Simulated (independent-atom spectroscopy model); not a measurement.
## X-ray reflectivity of LiF / Ni / La / SiO₂

Model calculation of the specular X-ray reflectivity by Parratt recursion with Névot-Croce roughness and Henke factors; no beam divergence or background; θ is the grazing angle of incidence, not 2θ. Photon energy 8047.8 eV; layers from the top.

| layer | density (g/cm³) | thickness (nm) | roughness of its top (nm) |
| --- | --- | --- | --- |
| LiF | 2.45 | 14.1 | 0.79 |
| Ni | 7.81 | 4.93 | 0.86 |
| La | 5.67 | 2.6 | 0.17 |
| SiO₂ | 2.2 | substrate | 0.87 |

```
θ (°)  log₁₀ R
  0.1     0.00
 0.15     0.00
  0.2    -0.01
 0.25    -0.06
  0.3    -0.34
 0.35    -0.48
  0.4    -0.56
 0.45    -0.84
  0.5    -1.31
 0.55    -1.60
  0.6    -1.72
 0.65    -2.02
  0.7    -2.64
 0.75    -3.83
  0.8    -4.99
 0.85    -4.32
  0.9    -3.82
 0.95    -3.56
    1    -3.59
 1.05    -3.82
  1.1    -4.25
 1.15    -4.63
  1.2    -4.19
 1.25    -3.88
  1.3    -3.83
 1.35    -4.00
  1.4    -4.29
 1.45    -4.33
  1.5    -4.24
 1.55    -4.33
  1.6    -4.64
 1.65    -4.97
  1.7    -4.90
 1.75    -4.85
  1.8    -5.00
 1.85    -5.18
  1.9    -5.11
 1.95    -5.01
    2    -5.04
 2.05    -5.16
  2.1    -5.23
 2.15    -5.22
  2.2    -5.23
 2.25    -5.32
  2.3    -5.43
 2.35    -5.48
  2.4    -5.50
 2.45    -5.55
  2.5    -5.62
 2.55    -5.68
```

The reflectivity stays below one half from 0.3° on. Away from its ends the grid shows 5 minima deeper than 0.02 in log₁₀ R, and log₁₀ R is -5.7 at 2.55°.
